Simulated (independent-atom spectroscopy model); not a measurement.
# Microprobe k-ratios of Mg₄VN₄

Material: Mg₄VN₄, density 3.182 g/cm³ (from a DFT-relaxed cell). Simulated microprobe data: single-scattering Monte Carlo (8000 tracks, Dirac elastic cross sections, Joy-Luo stopping), k-ratios against notional pure-element standards, absorption on the way out, no fluorescence or Coster-Kronig feeding. H to Be give no line. Absorption of lines under 1 keV comes from tables that are poor there, so their k-ratios are uncertain by tens of per cent; lines near an edge of the matrix are ill-defined too.

Beam 15 keV at normal incidence, take-off angle 52.5°.

```
 line  mass share (%)  k-ratio  k / mass fraction  escaping fraction  mean depth (nm)
Mg Kα            47.6    0.373               0.78               0.69              600
 V Kα            24.9    0.210               0.84               0.98              470
 N Kα            27.4    0.145               0.53               0.31              640
```

Run: 0.63 s of CPU time on 1 thread of Intel(R) Xeon(R) Processor @ 2.60GHz (shared host), peak memory 0.87 GiB. The time includes the standards where they had not yet been cached.
